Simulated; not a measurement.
Ag:
```
Ag
1.0
    2.80650     0.00000     0.00000
   -1.40325     2.43050     0.00000
    0.00000     0.00000    31.00000
Ag
2
Direct
  0.33333   0.66667   0.46048
  0.66667   0.33333   0.53952
```
Free-standing layer in the xy plane with vacuum along z and no interaction between images.

Relaxed with r²SCAN+D4. Special points in fractions of this cell's reciprocal vectors: Γ (0.000, 0.000, 0.000); M (0.500, 0.000, 0.000); K (0.333, 0.333, 0.000).

Task: List the band energies nearest the Fermi level at these points for plane-wave PAW r²SCAN+D4 with spin–orbit coupling.

Result: In eV from the Fermi level; about four levels below and three above (degenerate sets whole), none deeper than 8.9 eV; … stands for higher levels left out; points with the same levels are listed once.

```csv
k,below,above
Γ,-3.19 -3.19 -2.30 -2.30,0.43 0.43 4.36 4.36
M,-2.83 -2.83 -2.76 -2.76,1.03 1.03 1.98 1.98
K,-3.46 -3.46 -3.45 -3.45,…
```

Space group P-3m1 (two close-packed triangular planes, one over the hollows of the other). The layer was typed in or built on a layer type; whether it exists free-standing was not checked. The cell was relaxed with r²SCAN+D4 under the symmetry of its start; whether a distortion lowers the energy is not shown. No spin polarisation was allowed. The pairwise dispersion correction was not fitted to metals.

Potentials: the later of the program's two PAW sets.
